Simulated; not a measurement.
## How settings move the results for YbTl

```yaml
crystal:
  lattice:
    - [3.85988, 0.00000, 0.00000]
    - [0.00000, 3.85988, 0.00000]
    - [0.00000, 0.00000, 3.85988]
  atoms:
    - { symbol: Yb, position: [0.50000, 0.50000, 0.50000] }
    - { symbol: Tl, position: [0.00000, 0.00000, 0.00000] }
```

Atoms are numbered in the order listed.

Structure from Materials Project entry mp-11576 (possibly hypothetical), not relaxed further.

Semilocal functionals without a Hubbard term describe localised f shells poorly; where the shell is localised, the real material differs.

No spin–orbit coupling, which matters for the heavy atoms here.

Level of theory: DFT, PBEsol, all-electron LAPW, scalar-relativistic.

Settings: a Γ-centred 9×9×9 k mesh, Fermi–Dirac smearing of 0.05 eV, basis error target 0.25 meV/atom, no spin polarisation. One setting is then changed at a time.

```
basis error target (meV/atom)  free energy less the base's (meV/atom)  P (GPa)  cutoff chosen (eV)
                  0.25 (base)                                     0.0    -2.81                 237
                            3                                     0.3    -2.81                 184
                           10                                       ?    -2.81                 159
                           30                                       ?    -2.79                 138
                          0.1                                     0.0    -2.81                 258
```

**Question.** What belongs in the row "10", column "free energy less the base's (meV/atom)"?

**Answer.** 1.0.

**Question.** What belongs in the row "30", column "free energy less the base's (meV/atom)"?

**Answer.** 3.1.

Cost: 5 timed runs behind this (inputs of 2 atoms) took 11 to 60 s of wall time each (median 22 s), on one thread of Arm Neoverse V1 (where recorded). Launch command of the longest: `dft run input.yaml --threads 1 --pin off --max-ram 3072MiB --backend cpu --events-out ev --progress --plain --runs-dir out`. Some hosts were shared with other jobs. The program was a development build.
